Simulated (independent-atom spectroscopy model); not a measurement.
**X-ray reflectivity of B₄C / Sn / Ag / LiNbO₃ / MgO**

Calculated: specular X-ray reflectivity by Parratt recursion with Névot-Croce roughness and Henke factors; no beam divergence or background; θ is the grazing angle of incidence, not 2θ. Photon energy 8047.8 eV; layers from the top.

```
 layer  density (g/cm³)  thickness (nm)  roughness of its top (nm)
   B₄C              2.5            8.59                       0.57
    Sn             6.57            12.3                       0.42
    Ag             9.93            48.7                       0.79
LiNbO₃             4.15            1.69                       0.49
   MgO             3.58       substrate                       0.56
```

```tsv
θ (°)	log₁₀ R
0.06	0.00
0.07	0.00
0.08	0.00
0.09	0.00
0.1	0.00
0.11	0.00
0.12	0.00
0.13	-0.01
0.14	-0.01
0.15	-0.01
0.16	-0.01
0.17	-0.01
0.18	-0.01
0.19	-0.01
0.2	-0.02
0.21	-0.02
0.22	-0.02
0.23	-0.03
0.24	-0.03
0.25	-0.04
0.26	-0.05
0.27	-0.07
0.28	-0.08
0.29	-0.11
0.3	-0.14
0.31	-0.18
0.32	-0.23
0.33	-0.30
0.34	-0.39
0.35	-0.49
0.36	-0.60
0.37	-0.71
0.38	-0.82
0.39	-0.95
0.4	-1.10
0.41	-1.27
0.42	-1.38
0.43	-1.35
0.44	-1.28
0.45	-1.21
0.46	-1.21
0.47	-1.20
0.48	-1.14
0.49	-1.16
0.5	-1.27
0.51	-1.33
0.52	-1.29
0.53	-1.32
0.54	-1.48
0.55	-1.72
```

The reflectivity stays below one half from 0.33° on. Away from its ends the grid shows 2 minima deeper than 0.02 in log₁₀ R, and log₁₀ R is -1.7 at 0.55°.
